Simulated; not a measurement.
Input and command of a calculation (plane waves; scalar-relativistic PAW potentials unless the input names others):

```yaml
crystal:
  lattice:
    - [0.0, 4.4909990487, 4.4909990487]
    - [4.4909990487, 0.0, 4.4909990487]
    - [4.4909990487, 4.4909990487, 0.0]
  atoms:
    - { symbol: RBx, position: [0.75, 0.75, 0.75] }
    - { symbol: Rb, position: [0.25, 0.25, 0.25] }
    - { symbol: Sc, position: [0.0, 0.0, 0.0] }
    - { symbol: Ag, position: [0.5, 0.5, 0.5] }
    - { symbol: F, position: [0.7294161664, 0.1815167918, 0.2705838336] }
    - { symbol: F, position: [0.1815167918, 0.2705838336, 0.8184832082] }
    - { symbol: F, position: [0.2705838336, 0.8184832082, 0.7294161664] }
    - { symbol: F, position: [0.2260503127, 0.7739496873, 0.2260503127] }
    - { symbol: F, position: [0.7739496873, 0.2260503127, 0.7739496873] }
    - { symbol: F, position: [0.8184832082, 0.7294161664, 0.1815167918] }
basis:
  ecutwfc: 420
kpoints:
  mp_grid: { grid: [6, 6, 6] }
hamiltonian:
  xc: pbe
scf:
  occupations: { method: gaussian, width: 0.05 }
  max_iter: 60
output:
  forces: true
  eigenvalues: true
  stress: true
```

```bash
dft run input.yaml --threads 2 --pin off --max-ram 5120MiB --backend cpu --events-out ev --progress --plain --runs-dir out
```

Problem. What will the program do with this input?

Solution. The program refuses it, because of an unknown element (crystal.atoms[0].symbol: "Rb" → "RBx"). With the sound run's settings it is accepted.

Abridged log:
```
Error: YAML parse error: error: line 7 column 17: `RBx` is not an element symbol (H … Og, case-exact)
 --> <input>:7:17
  |
5 |     - [4.4909990487, 4.4909990487, 0.0]
6 |   atoms:
7 |     - { symbol: RBx, position: [0.75, 0.75, 0.75] }
  |                 ^ `RBx` is not an element symbol (H … Og, case-exact)
8 |     - { symbol: Rb, position: [0.25, 0.25, 0.25] }
9 |     - { symbol: Sc, position: [0.0, 0.0, 0.0] }
  |
```